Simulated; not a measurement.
Problem. Name crystals whose computed values (the unnamed program at the PBE level (PAW)) fall in these windows: B₀ by P(V) fit (GPa) 140 to 180; HSE06 gap (eV) 0.89 to 1.3.

Solution. 

```
crystal        B₀ by P(V) fit (GPa)  HSE06 gap (eV)
-------------  --------------------  --------------
YN, rock salt                   159            1.11
```
Others may fit too.

The cell was relaxed under the symmetry of its start. Rows with no word on spin ran without spin polarisation. Spin–orbit coupling is left out wherever it is not named.

Potentials: the later of the program's two PAW sets.
